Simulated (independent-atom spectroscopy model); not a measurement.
## X-ray reflectivity of MoSe₂ / AlN / MgF₂ / MgO / SiO₂

Model calculation of the specular X-ray reflectivity by Parratt recursion with Névot-Croce roughness and Henke factors; no beam divergence or background; θ is the grazing angle of incidence, not 2θ. Photon energy 17479.3 eV; layers from the top.

```
layer  density (g/cm³)  thickness (nm)  roughness of its top (nm)
MoSe₂             5.93            19.2                       0.12
  AlN             3.25            4.14                       0.21
 MgF₂             2.77            2.04                       0.22
  MgO             3.38            4.09                       0.13
 SiO₂              2.2       substrate                       0.34
```

(θ (°), log₁₀ R): (0.070, -0.02), (0.090, -0.03), (0.110, -0.05), (0.130, -0.08), (0.150, -0.25), (0.170, -0.77), (0.190, -1.72), (0.210, -1.19), (0.230, -1.46), (0.250, -2.49), (0.270, -2.02), (0.290, -2.03), (0.310, -2.38), (0.330, -2.37), (0.350, -2.62), (0.370, -3.18), (0.390, -2.60), (0.410, -2.50), (0.430, -2.92), (0.450, -3.74), (0.470, -3.13), (0.490, -2.96), (0.510, -3.06), (0.530, -3.37), (0.550, -3.98), (0.570, -3.54), (0.590, -3.22), (0.610, -3.36), (0.630, -3.98), (0.650, -3.94), (0.670, -3.69), (0.690, -3.84), (0.710, -3.86), (0.730, -3.75), (0.750, -4.04), (0.770, -4.64), (0.790, -3.96), (0.810, -3.77), (0.830, -4.05), (0.850, -4.66)

The reflectivity stays below one half from 0.17° on. Away from its ends the grid shows 8 minima deeper than 0.02 in log₁₀ R, and log₁₀ R is -4.7 at 0.85°. Above the critical angle this step would barely resolve the fastest fringes.
